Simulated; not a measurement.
A plane-wave DFT run (scalar-relativistic PAW potentials unless the input names others): input and command.

```yaml
crystal:
  lattice:
    - [4.3515443829, 0.0, 0.0]
    - [0.0, 4.3515443829, 0.0]
    - [0.0, 0.0, 7.8742171004]
  atoms:
    - { symbol: "Y", position: [0.0, 0.5, 0.3578970212], spin: 2.0 }
    - { symbol: "Y", position: [0.5, 0.0, 0.6421029788] }
    - { symbol: Pd, position: [0.0, 0.5, 0.717047184] }
    - { symbol: Pd, position: [0.5, 0.0, 0.282952816] }
    - { symbol: Pb, position: [0.0, 0.0, 0.0] }
    - { symbol: Pb, position: [0.5, 0.5, 0.0] }
basis:
  ecutwfc: 420
kpoints:
  mp_grid: { grid: [10, 10, 6] }
hamiltonian:
  xc: pbe
scf:
  occupations: { method: gaussian, width: 0.1 }
  max_iter: 100
output:
  forces: true
  eigenvalues: true
  stress: true
```

```bash
dft run input.yaml --threads 1 --pin off --max-ram 2560MiB --backend cpu --events-out ev --progress --plain --runs-dir out
```

Question: Will this input run?

Answer: The program refuses it, because of a moment without spin polarisation (crystal.atoms[0].spin: not typed → 2.0). Without that key it is accepted.

Abridged log:
```
Error: inconsistent input (magnetization.spin_polarized): false but per-atom `spin:`, `per_species`, `initial_magnetization`, `magnetic_field`, or `spin_locking` is set
```